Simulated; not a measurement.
An input for a plane-wave PAW code:

```yaml
crystal:
  lattice:
    - [0.0, 3.945746832, 3.945746832]
    - [3.945746832, 0.0, 3.945746832]
    - [3.945746832, 3.945746832, 0.0]
  atoms:
    - { symbol: Th, position: [0.75, 0.75, 0.75] }
    - { symbol: Th, position: [0.5, 0.5, 0.5] }
    - { symbol: Ir, position: [0.125, 0.125, 0.125] }
    - { symbol: Ir, position: [0.625, 0.125, 0.125] }
    - { symbol: Ir, position: [0.125, 0.625, 0.125] }
    - { symbol: Ir, position: [0.125, 0.125, 0.625] }
basis:
  ecutwfc: 420
  ecutrho_ratio: 4
kpoints:
  mp_grid: { grid: [8, 8, 8] }
hamiltonian:
  xc: pbesol
scf:
  occupations: { method: gaussian, width: 0.05 }
output:
  forces: true
  stress: true
  eigenvalues: true
```

Launched as:
```sh
dft run input.yaml --threads 4 --pin off --max-ram 8192MiB --backend cpu --events-out ev --progress --plain --runs-dir out
```

The start was a prototype's sites filled with these elements; the Crystallography Open Database holds the compound in this structure.

Problem. Before reading the output: what should come out?

Solution. Pressure -18.7 GPa, gap on the mesh zero (metallic) (PBEsol, scalar-relativistic).

Problem. About how long does the run take on 4 threads of AMD EPYC 9R45 96-Core Processor (Zen 5) (shared host), and how much memory does it need?

Solution. About 1.8 s, with a peak of 0.64 GiB.

The output:

```
Pseudopotentials: kind: paw
Pseudopotential: Th, paw, valence charge 12, recommended cutoff 420 eV (normal), Th.paw
Pseudopotential: Ir, paw, valence charge 17, recommended cutoff 420 eV (normal), Ir.paw
Crystal: 6 atoms, lattice volume = 122.862 Å³
Basis set: ecut = 420 eV, 2421 PW (Γ), exchange–correlation on 80×80×80 points (8 copies of the dense FFT grid, shifted against one another)
Bands: 56, of which v1, the nominal top of the filled ones, is band 46 counted from 1 (45 counted from 0)
Symmetry: 48 space group operations
Space group: Fd-3m (ITA 227), of the structure as read, at distance tolerance 5.0e-5 Å
k-points: 29 of 512
Initial density: superposition of atomic densities (neutral atoms: chi_scale 0, normalization atom), corrected by the library's trained network
Initial wavefunctions: pseudopotential atomic-orbital guess
Functional: x = pbesol(κ = 0.804, μ = 0.12346), c = pbesol(β = 0.046)
```

SCF trace (energy estimate counted from the last row):
| iteration | ΔE (eV) | density residual (eV) |
| --- | --- | --- |
| 1 | -0.007 | 5.52e-2 |
| 2 | -2.7e-03 | 1.36e-2 |
| 3 | -1.4e-04 | 1.45e-3 |
| 4 | -6.2e-05 | 4.11e-4 |
| 5 | -1.4e-05 | 1.15e-4 |
| 6 | 1.0e-06 | 9.72e-6 |
| 7 | 0.000 | 2.09e-7 |
| 8 | 0.000 | 1.83e-10 |

```
SCF 1 converged in 8 iterations: F = -73312.368422 eV  dr2 = 1.83e-10
SCF converged after 8 iterations
Free energy (F): -73312.368422 eV
E sigma→0 (E₀):  -73312.362068 eV
Entropy (-TS):   -0.012708 eV (-2.118 meV/atom)
Fermi energy:    19.490757 eV
--- Forces (eV/Å), atoms counted from 1 ---
  atom   1  Th     0.00000000     0.00000000     0.00000000
  atom   2  Th     0.00000000     0.00000000     0.00000000
  atom   3  Ir     0.00000000     0.00000000     0.00000000
  atom   4  Ir     0.00000000     0.00000000     0.00000000
  atom   5  Ir     0.00000000     0.00000000     0.00000000
  atom   6  Ir     0.00000000     0.00000000     0.00000000
--- Stress (GPa, compression-positive) ---
      -18.749750       0.000000       0.000000
        0.000000     -18.749750       0.000000
        0.000000       0.000000     -18.749750
  P = ⅓ Tr σ = -18.7498 GPa (-187.498 kbar)
```

Total energies depend on the potentials used, so only differences within one code and one set of settings carry meaning.

For elements this heavy, spin–orbit coupling would shift levels and gaps; it isn't included here.
